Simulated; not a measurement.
TiPbO$_{3}$:
```
TiPbO3
1.0
    3.84208     0.00000     0.00000
    0.00000     3.84208     0.00000
    0.00000     0.00000     4.48584
Ti Pb O
1 1 3
Cartesian
  1.92104   1.92104   2.13077
  0.00000   0.00000   0.10574
  1.92104   1.92104   3.87201
  1.92104   0.00000   1.66932
  0.00000   1.92104   1.66932
```

r²SCAN (plane waves, PAW) gives a gap of 2.15 eV without spin–orbit coupling, maximum at X, minimum at Z.

Task: What happens when spin–orbit coupling is switched on?

Result: The gap drops by 0.02 eV, to 2.13 eV; maximum on the Γ–X line, 98 % of the way from Γ, minimum at Z.

Space group P4mm. Its axis ratio c/a = 1.17 departs by over 6 % from that of the usual cell of this phase: another minimum, or an error of the functional. Symmetry was held in the r²SCAN relaxation; its stability against distortions is not shown here. No spin polarisation was allowed.

Potentials: the later of the program's two PAW sets.
